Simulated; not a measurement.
Input:

MgS:
```cif
data_Mg4S4
_chemical_formula_sum 'Mg4 S4'
_space_group_name_H-M_alt 'Fm-3m'
_space_group_IT_number 225
_space_group_name_Hall '-F 4 2 3'
_cell_length_a 5.22977
_cell_length_b 5.22977
_cell_length_c 5.22977
_cell_angle_alpha 90.000
_cell_angle_beta 90.000
_cell_angle_gamma 90.000
loop_
_atom_site_label
_atom_site_type_symbol
_atom_site_symmetry_multiplicity
_atom_site_Wyckoff_symbol
_atom_site_fract_x
_atom_site_fract_y
_atom_site_fract_z
_atom_site_occupancy
Mg1 Mg 4 b 0.50000 0.50000 0.50000 1
S1 S 4 a 0.00000 0.00000 0.00000 1
```
(The calculation used a cell of 2 atoms; values per cell refer to that cell.)

This is the PBE-relaxed structure.

Task: All from DFT-PBE with PAW potentials, unless another level is named. Estimate the Young's modulus.

Result: 126 GPa.

Task: Predict the zero-point energy.

Result: 40.3 meV/atom.

Task: Predict the highest zone-centre frequency (without LO–TO term).

Result: 224 cm⁻¹.

The cell was relaxed with PBE under the symmetry of its start; phonons on a q-mesh show no instability. The volume moved by -28 % from the start of the relaxation.

Potentials: the later of the program's two PAW sets.
